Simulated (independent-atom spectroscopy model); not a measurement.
# X-ray reflectivity of SiC / Cu / Ti / Nb₂O₅ / Si

Model calculation of the specular X-ray reflectivity by Parratt recursion with Névot-Croce roughness and Henke factors; no beam divergence or background; θ is the grazing angle of incidence, not 2θ. Photon energy 8047.8 eV; layers from the top.

```tsv
layer	density (g/cm³)	thickness (nm)	roughness of its top (nm)
SiC	2.78	21.2	0.88
Cu	8.72	2.01	0.67
Ti	3.87	3.59	0.51
Nb₂O₅	3.93	7.2	0.79
Si	2.33	substrate	0.82
```

(θ (°), log₁₀ R): (0.080, -0.01), (0.110, -0.01), (0.140, -0.01), (0.170, -0.01), (0.200, -0.02), (0.230, -0.04), (0.260, -0.13), (0.290, -0.89), (0.320, -0.59), (0.350, -0.77), (0.380, -1.28), (0.410, -2.06), (0.440, -2.24), (0.470, -1.61), (0.500, -1.39), (0.530, -1.46), (0.560, -1.75), (0.590, -2.15), (0.620, -2.15), (0.650, -2.02), (0.680, -2.03), (0.710, -2.17), (0.740, -2.41), (0.770, -2.69), (0.800, -2.72), (0.830, -2.52), (0.860, -2.40), (0.890, -2.43), (0.920, -2.61), (0.950, -2.89), (0.980, -3.08), (1.010, -3.05), (1.040, -2.99), (1.070, -3.01), (1.100, -3.11), (1.130, -3.28), (1.160, -3.45), (1.190, -3.46), (1.220, -3.36), (1.250, -3.33)

The reflectivity stays below one half from 0.29° on. Away from its ends the grid shows 6 minima deeper than 0.02 in log₁₀ R, and log₁₀ R is -3.3 at 1.25°.
